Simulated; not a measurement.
Given:

Ti$_{2}$BiN:
```
Ti2BiN
1.0
    3.30432     0.00000     0.00000
   -1.65216     2.86163     0.00000
    0.00000     0.00000    13.22985
Ti Bi N
4 2 2
Direct
  0.33333   0.66667   0.57274
  0.66667   0.33333   0.42726
  0.66667   0.33333   0.07274
  0.33333   0.66667   0.92726
  0.33333   0.66667   0.25000
  0.66667   0.33333   0.75000
  0.00000   0.00000   0.00000
  0.00000   0.00000   0.50000
```

This is the PBE-relaxed structure.

Problem. All from plane-wave PAW PBE, unless another level is named. Estimate the electronic character.

Solution. metallic (no gap).

Problem. What about the density of states at the Fermi level?

Solution. 0.50 states/eV per atom (mean over ±0.08 eV).

Problem. And the formation energy from the elements (no fitted shifts)?

Solution. -0.88 eV/atom.

Problem. Next, the gap with spin–orbit coupling?

Solution. none (metallic).

Space group P6_3/mmc. The start of the workflow was typed in or built on a structure type; neither database checked (COD, Materials Project) lists it. Whether it is the stable phase at ambient conditions was not checked. The cell was relaxed with PBE under the symmetry of its start; whether a distortion lowers the energy is not shown. The workflow began spin-polarised and lost its moments. The references are the lowest solids computed at this level, not always the standard phases (solids in place of the gases). Spin–orbit coupling is left out wherever it is not named.

Potentials: the later of the program's two PAW sets.
